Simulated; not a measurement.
PtS in space group P4_2/mmc (No. 131; Pt on 2c, S on 2e), the unnamed program at the PBE level (PAW). The conduction-band minimum lies at M, with 1 equivalent valley. Second derivatives d²E/dk² of the lowest band at one valley (eV·Å²), along Cartesian directions:

```
direction  d²E/dk²
---------  -------
[100]        6.442
[010]        6.442
[001]        9.341
[110]        6.441
[101]        7.893
[011]        7.893
```

Find the principal effective masses, the density-of-states mass and the conductivity mass.

Off-diagonal terms follow from H_xy = H[110] − (H_xx + H_yy)/2, and m*/mₑ = 7.620 eV·Å² over each eigenvalue: 0.82, 1.2, 1.2. One valley's DOS mass (m₁m₂m₃)^(1/3) = 1.0, conductivity mass 3/(Σ 1/mᵢ) = 1.0 mₑ.

What effective density of states Nc follows at 300 K for parabolic valleys?

Nc = 2.509e19 × 1 × (1.0)^(3/2) ≈ 2.5e19 cm⁻³.

A made-up cell: these elements were put on the sites of a structure type; the Crystallography Open Database files this formula in space group No. 131, but the cells were not matched. Whether it is the stable phase at ambient conditions was not checked. Symmetry was held in the PBE relaxation; its stability against distortions is not shown here. No spin polarisation was allowed. Spin–orbit coupling is left out wherever it is not named.

Potentials: the later of the program's two PAW sets.

Edges and masses are those of Kohn–Sham bands, whose gap is no quasiparticle gap.
